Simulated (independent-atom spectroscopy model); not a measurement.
## X-ray reflectivity of W / La / ZrO₂ / SrTiO₃ / GaAs

Model calculation of the specular X-ray reflectivity by Parratt recursion with Névot-Croce roughness and Henke factors; no beam divergence or background; θ is the grazing angle of incidence, not 2θ. Photon energy 10000 eV; layers from the top.

```csv
layer,density (g/cm³),thickness (nm),roughness of its top (nm)
W,19.07,2.9,0.8
La,5.8,16.2,0.17
ZrO₂,5.37,1.99,0.66
SrTiO₃,4.77,35.6,0.66
GaAs,5.32,substrate,0.45
```

```csv
θ (°),log₁₀ R
0.06,-0.01
0.07,-0.01
0.08,-0.01
0.09,-0.02
0.1,-0.02
0.11,-0.02
0.12,-0.02
0.13,-0.03
0.14,-0.03
0.15,-0.03
0.16,-0.03
0.17,-0.04
0.18,-0.04
0.19,-0.05
0.2,-0.05
0.21,-0.06
0.22,-0.07
0.23,-0.08
0.24,-0.09
0.25,-0.12
0.26,-0.16
0.27,-0.20
0.28,-0.24
0.29,-0.29
0.3,-0.34
0.31,-0.38
0.32,-0.42
0.33,-0.46
0.34,-0.48
0.35,-0.51
0.36,-0.55
0.37,-0.58
0.38,-0.61
0.39,-0.64
0.4,-0.68
0.41,-0.71
0.42,-0.75
0.43,-0.78
0.44,-0.81
0.45,-0.84
0.46,-0.87
0.47,-0.90
0.48,-0.93
0.49,-0.96
0.5,-0.99
0.51,-1.03
0.52,-1.06
0.53,-1.09
0.54,-1.12
0.55,-1.15
```

The reflectivity stays below one half from 0.3° on. Away from its ends the grid shows no minima deeper than 0.02 in log₁₀ R, and log₁₀ R is -1.2 at 0.55°.
